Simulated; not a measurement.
How much do the gradients of SnO2 depend on the method?

Cell: a Materials Project structure (computed, not necessarily an observed phase), whose atoms a relaxation with PBE at fixed cell left in place.

```
Sn O
1.0
     4.76482    0.00000    0.00000
     0.00000    4.76482    0.00000
     0.00000    0.00000    3.20750
Sn O
2 4
Direct
  0.50000 0.50000 0.50000
  0.00000 0.00000 0.00000
  0.19403 0.80597 0.50000
  0.80597 0.19403 0.50000
  0.30597 0.30597 0.00000
  0.69403 0.69403 0.00000
```

Atom numbers follow the list; atoms alike are taken as one site, whose name carries the number of the first.

First run. Level of theory: DFT, PBE, plane waves and PAW, scalar-relativistic, 420 eV cutoff, Γ-centred 7×7×10 k-points, Fermi–Dirac smearing 0.01 eV.

| site | atom | V_zz (10²¹ V/m²) | η |
| --- | --- | --- | --- |
| Sn | 1 | 5.50 | 0.71 |
| O | 3 | -10.81 | 0.13 |

Second run. The same atoms and settings, except that the functional is r2SCAN and the cutoff is 500 eV.

(1) Given the first result, estimate the second.

## Answers

(1) 

```
site  atom    V_zz     η  change of V_zz
  Sn     1    5.45  0.69           -0.05
   O     3  -10.53  0.11           +0.28
```

The largest change of V_zz is on O, from -10.81 to -10.53. In per cent, |V_zz| changes by -1 on Sn, -3 on O (all sites that start above 0.5). Isomer shifts (Sn against SnO₂, from the density at the nucleus and a line fitted to measured compounds for each functional; the lines scatter by about 0.1 mm/s, so smaller changes between functionals mean little): Sn -0.01 → 0.00 mm/s.

For the first run: At this cell the PBE pressure is 7 GPa, so with PBE the cell would grow if it were relaxed. The entry's cell may itself be off. Without spin–orbit coupling (the program notes it for Sn) the gradients can shift by some per cent, and by up to a factor of two, as the program warns.
For the second run: Without spin–orbit coupling (the program notes it for Sn) the gradients can shift by some per cent, and by up to a factor of two, as the program warns. With these PAW files V_zz is typically within 2 to 3 % of all-electron values, but misses above 10 % occur on Sn.

Of two timed runs behind this (inputs of 6 atoms), the shorter needed 30 s of wall time and the longer 45 s, on one thread of Arm Neoverse N1. Launch command: `dft run input.yaml --threads 1 --pin off --max-ram 3072MiB --backend cpu --events-out ev --progress --plain --runs-dir out`. The hosts were shared, and the program was a development build.
